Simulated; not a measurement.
TePb (orthorhombic cell, Pnma, very close to the NiAs type) at seven volumes, PBEsol (plane waves, PAW), shape and atoms relaxed at each. One row is withheld.

```json
[
 {"V (Å³/atom)": "30.891", "P (GPa)": "4.74"},
 {"V (Å³/atom)": "31.909", "P (GPa)": "2.90"},
 {"V (Å³/atom)": "32.928", "P (GPa)": "1.33"},
 {"V (Å³/atom)": "33.946", "P (GPa)": "0.00"},
 {"V (Å³/atom)": "34.965", "P (GPa)": "-1.18"},
 {"V (Å³/atom)": "35.983", "P (GPa)": "-2.17"},
 {"V (Å³/atom)": "37.001", "P (GPa)": "?"}
]
```

Fit the shown pressures and predict the withheld one.

Third-order Birch–Murnaghan: P = (3/2)B₀(x^(7/2) − x^(5/2))[1 + (3/4)(B′ − 4)(x − 1)] with x = (V₀/V)^(2/3). Least squares on the six rows gives V₀ = 33.935 Å³/atom, B₀ = 41.68 GPa, B′ = 4.04. At V = 37.001, x = 0.9440 and P = -3.03 GPa. The run itself gave -3.03 GPa.

The first step of the workflow began from a Materials Project structure, measured or hypothetical; the Crystallography Open Database copy checked does not list it. It is not the phase usual at ambient conditions (space group No. 225). The PBEsol relaxation kept the symmetry of its start; whether a distortion lowers the energy is not shown. Scalar-relativistic: spin–orbit coupling is off unless named, which matters more the heavier the elements.

Potentials: the later of the program's two PAW sets.
